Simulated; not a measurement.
The cell whose phonons are given is a generated cell of B: the first start was made by placing the elements on the sites of a structure type, and the end was not matched to a known phase here, so it may be hypothetical.

Phonons of a relaxed structure of B by density-functional perturbation theory (low response-accuracy setting, no LO–TO term) at Γ and zone-boundary points with q components 0 or ½ of the primitive reciprocal vectors. All values below come from PBE (plane waves to 420 eV, PAW, scalar-relativistic). Γ-centred k-mesh 18×18×14, Fermi–Dirac smearing 0.05 eV. The values are rounded to 5 cm⁻¹; in metals and narrow-gap cells they move by 10 % and more with mesh and smearing.

```xyz
4
Lattice="1.4695 -2.6620 0.0000 1.4695 2.6620 0.0000 0.0000 0.0000 3.2626" Properties=species:S:1:pos:R:3 pbc="T T T"
B      1.4695    -1.8322     2.9690
B      1.4695     0.8298     1.9250
B      1.4695     1.8322     0.2937
B      1.4695    -0.8298     1.3377
```

Space group Cmce (No. 64), AFLOW prototype A_oC8_64_f (A11, as in Ga).

| q | wavenumbers (cm⁻¹; i marks imaginary) |
|---|---|
| Γ | 0 (×3), 310, 455, 555, 650, 665, 805, 810, 865, 935 |
| S (½, 0, 0) | 425 (×2), 520 (×2), 610 (×2), 740 (×2), 805 (×2), 840 (×2) |
| Y (½, ½, 0) | 120, 335, 385, 525, 530, 595, 645, 770 (×2), 775, 815, 855 |
| Z (0, 0, ½) | 350 (×2), 365 (×2), 610 (×2), 635 (×2), 705 (×2), 820 (×2) |

No instability shows at these points (nothing beyond 15i cm⁻¹, the threshold used here). Other wavevectors were not sampled, so this does not prove stability.

No spin polarisation in the result.
